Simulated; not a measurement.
## CsTlF4, one structure, two calculations

Cell: a computed structure from the Materials Project (it need not be an observed phase).

Space group Pca2_1 (No. 29); a = 8.5611, b = 6.6809, c = 8.7269 Å.

```csv
site,Wyckoff,site symmetry,x,y,z
Cs,4a,1,0.1969,0.5133,0.1981
Tl,4a,1,0.9941,0.0005,0.4469
F9,4a,1,0.0613,0.2923,0.5040
F13,4a,1,0.0133,0.0931,0.1972
F17,4a,1,0.7437,0.1217,0.4398
F21,4a,1,0.4204,0.2912,0.3939
```

One atom of each set is listed.

First run. The numbers come from a DFT calculation (PBE, plane waves and PAW, scalar-relativistic, 420 eV cutoff, Γ-centred 3×4×3 k-points, Fermi–Dirac smearing 0.02 eV).

```
site  V_zz (10²¹ V/m²)     η
  Cs              5.48  0.47
  Tl             -24.9  0.18
  F9             15.66  0.04
 F13             12.69  0.22
 F17             11.27  0.34
 F21             15.60  0.04
```

Second run. The same atoms and settings, except that the cutoff is 550 eV.

Problem. Given the first result, estimate the second.

Solution. 

| site | V_zz | η | change of V_zz |
| --- | --- | --- | --- |
| Cs | 5.48 | 0.47 | 0.00 |
| Tl | -24.9 | 0.18 | +0.02 |
| F9 | 15.71 | 0.04 | +0.05 |
| F13 | 12.74 | 0.22 | +0.05 |
| F17 | 11.32 | 0.34 | +0.05 |
| F21 | 15.65 | 0.04 | +0.05 |

The largest change of V_zz is on F13, from 12.69 to 12.74.

Spin–orbit coupling is left out, which by the program's warning shifts gradients at and beside heavy atoms such as Tl by some per cent, and by up to a factor of two.

Cost: of two timed runs behind this (inputs of 24 atoms), the shorter took 92 s of wall time and the longer 2.3 min, on 2 threads of Intel Xeon at 2.5 GHz (Skylake/Cascade Lake). Launch command: `dft run input.yaml --threads 2 --pin off --max-ram 5120MiB --backend cpu --events-out ev --progress --plain --runs-dir out`. The hosts were shared, so the times are rough. The program was a development build.
